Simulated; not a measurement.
A starting guess for Se:

```yaml
crystal:
  lattice:
    - [4.36620, 0.00000, 0.00000]
    - [-2.18310, 3.78124, 0.00000]
    - [0.00000, 0.00000, 4.95360]
  atoms:
    - { symbol: Se, position: [0.22540, 0.00000, 0.83333] }
    - { symbol: Se, position: [0.00000, 0.22540, 0.16667] }
    - { symbol: Se, position: [0.77460, 0.77460, 0.50000] }
```

Q: What pressure and largest force component does r²SCAN+D4 (plane waves, PAW) find here?

A: 0.6 GPa and 0.03 eV/Å.

Q: Cell and atoms are relaxed under the start's symmetry. What changes?

A: The volume grows by 1.1 % and the energy changes by -1 meV/atom; space group P3_121. Structure at the end of this first relaxation, on a coarse k-mesh:
```yaml
crystal:
  lattice:
    - [4.36507, 0.00000, 0.00000]
    - [-2.18254, 3.78026, 0.00000]
    - [0.00000, 0.00000, 5.00946]
  atoms:
    - { symbol: Se, position: [0.22419, 0.00000, 0.83333] }
    - { symbol: Se, position: [0.00000, 0.22419, 0.16667] }
    - { symbol: Se, position: [0.77581, 0.77581, 0.50000] }
```

Symmetry was held in the r²SCAN+D4 relaxation.

Potentials: the earlier of the program's two PAW sets. The files were generated under PBE; for other functionals the program regenerates the frozen cores, and for LDA and PBEsol the local potential too.
